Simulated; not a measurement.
An input:

Input:
```yaml
crystal:
  lattice:
    - [0.0, 2.938759213, 2.938759213]
    - [2.938759213, 0.0, 2.938759213]
    - [2.938759213, 2.938759213, 0.0]
  atoms:
    - { symbol: Ga, position: [0.5, 0.5, 0.5] }
    - { symbol: Ga, position: [0.75, 0.75, 0.75] }
kpoints:
  mp_grid: { grid: [12, 12, 12] }
basis: { xc_grid: 2 }
hamiltonian:
  xc: pbe
  pseudopotentials: { kind: paw }
scf:
  occupations: { method: gaussian, width: 0.1 }
relax:
  f_tol: 0.01
  max_steps: 60
  cell: { stress_tol: 0.008 }
output: { eigenvalues: true }
```

### Question
How many symmetry operations and irreducible k-points will the run report?

### Answer
48 operations, 72 of 1728 k-points.

### Question
With a cutoff of 420 eV, how many plane waves at Γ?

### Answer
965.

It took about 10 core-seconds (a rough figure) on shared server cores.

Space group Fd-3m (diamond). The start of the workflow was typed in or built on a structure type; neither database checked (COD, Materials Project) lists it. It is not the phase usual at ambient conditions (space group No. 64). The cell was relaxed with PBE under the symmetry of its start; whether a distortion lowers the energy is not shown.

Potentials: the later of the program's two PAW sets.

The program is a plane-wave DFT code.
